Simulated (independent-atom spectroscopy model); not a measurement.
# Al₁₂Tc: ion backscattering

Material: Al₁₂Tc, density 3.369 g/cm³ (from a DFT-relaxed cell). Calculated for a thin film: kinematic factor at the mean atomic weight, Rutherford cross section in the laboratory frame with L'Ecuyer screening, area = atoms × cross section. Energy loss, isotope splitting and nuclear resonances are left out, resolution is ideal, and atoms about as light as the ion give no peak.

Input settings:

```yaml
task: "rbs"
elements: ["Al", "Tc"]
counts: [12, 1]
density: 3.369   # g/cm^3
ion: "He"
ion_energy: 2.3   # MeV
scattering_angle: 120   # deg
```

Conditions: 2.3 MeV ⁴He ions, scattering angle 120°.

```
energy (keV)  assignment  relative intensity  kinematic factor  cross section (b/sr)
        1468          Al               100.0            0.6384                 0.287
        2034          Tc                92.8            0.8845                  3.19
```
